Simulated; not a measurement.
SrTiO₃:
```xyz
10
Lattice="-2.7439 2.7439 3.9046 2.7439 -2.7439 3.9046 2.7439 2.7439 -3.9046" Properties=species:S:1:pos:R:3 pbc="T T T"
Sr     0.0000     2.7439     1.9523
Sr     2.7439     0.0000     1.9523
Ti     0.0000     0.0000     0.0000
Ti     0.0000     0.0000     3.9046
O     -1.2367     1.5072     3.9046
O      3.9806     1.2367     0.0000
O      1.2367     1.5072     0.0000
O      1.5072     1.2367     3.9046
O      0.0000     0.0000     5.8569
O      0.0000     0.0000     1.9523
```

Relaxed with PBEsol.

**Question.** Give the optical modes at the zone centre with their infrared activity from DFPT, PBEsol in a plane-wave PAW code.

**Answer.** Transverse frequencies, without the LO–TO term; a row sums one degenerate level.

| ω (cm⁻¹) | degeneracy | IR ((D/Å)²/amu) | activity | symmetry |
|---|---|---|---|---|
| 66i | 2 | 288.90 | IR | Eu |
| 61i | 1 | 148.79 | IR | A2u |
| 35 | 2 | 0.00 | IR-inactive | Eg |
| 125 | 1 | 0.00 | IR-inactive | A1g |
| 136 | 2 | 0.00 | IR-inactive | Eg |
| 141 | 1 | 0.00 | IR-inactive | B2g |
| 159 | 2 | 2.91 | IR | Eu |
| 167 | 1 | 0.00 | IR-inactive | A2u |
| 244 | 2 | 0.07 | IR | Eu |
| 255 | 1 | 0.00 | IR-inactive | B1u |
| 424 | 1 | 0.00 | IR-inactive | A1u |
| 427 | 2 | 1.79 | IR | Eu |
| 429 | 1 | 0.00 | IR-inactive | B2g |
| 430 | 2 | 0.00 | IR-inactive | Eg |
| 465 | 1 | 0.00 | IR-inactive | A2g |
| 474 | 1 | 0.00 | IR-inactive | B1g |
| 523 | 2 | 53.05 | IR | Eu |
| 527 | 1 | 25.58 | IR | A2u |
| 821 | 1 | 0.00 | IR-inactive | A2g |

**Question.** How high does the top mode go among those that the LO–TO term moves?

**Answer.** 753 cm⁻¹ for q along x, 753 cm⁻¹ for q along y, 752 cm⁻¹ for q along z.

Space group I4/mcm. The first step of the workflow began from a Materials Project structure, measured or hypothetical; the Crystallography Open Database files this formula in space group No. 140, but the cells were not matched. It is not the phase usual at ambient conditions (space group No. 221). The cell was relaxed with PBEsol under the symmetry of its start. At this level the phase is dynamically unstable (imaginary phonons). No spin polarisation was allowed.

Potentials: the earlier of the program's two PAW sets. The files were generated under PBE; for other functionals the program regenerates the frozen cores, and for LDA and PBEsol the local potential too.
